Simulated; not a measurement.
Sc2Si2O7 in space group C2/m (No. 12; Pearson symbol mS22) at seven volumes, plane-wave PAW PBEsol, shape and atoms relaxed at each. One row is withheld.

| V (Å³/atom) | P (GPa) | gap on the k-mesh (eV) |
|---|---|---|
| 10.422 | 16.97 | 4.78 |
| 10.766 | 10.94 | 4.68 |
| 11.109 | 5.22 | 4.56 |
| 11.453 | 0.00 | 4.43 |
| 11.797 | -4.64 | 4.29 |
| 12.140 | -8.69 | 4.16 |
| 12.484 | ? | ? |

Fit the shown pressures and predict the withheld one.

Third-order Birch–Murnaghan: P = (3/2)B₀(x^(7/2) − x^(5/2))[1 + (3/4)(B′ − 4)(x − 1)] with x = (V₀/V)^(2/3). Least squares on the six rows gives V₀ = 11.458 Å³/atom, B₀ = 162.2 GPa, B′ = 2.28. At V = 12.484, x = 0.9444 and P = -12.56 GPa. The run itself gave -12.19 GPa.

Do the same for the gap.

A parabola in y = ln(V/V₀) gives E_g = 4.43 + (-4.4)y + (-7)y² eV; at y = 0.0858 that is 4.01 eV. The run gave 4.04 eV.

The workflow started from a Materials Project entry (that database holds measured and hypothetical structures alike); the Crystallography Open Database files this formula in space group No. 12, but the cells were not matched. Whether it is the stable phase at ambient conditions was not checked. The cell was relaxed with PBEsol under the symmetry of its start; its stability against distortions is not shown here. No spin polarisation was allowed.

Potentials: the later of the program's two PAW sets.
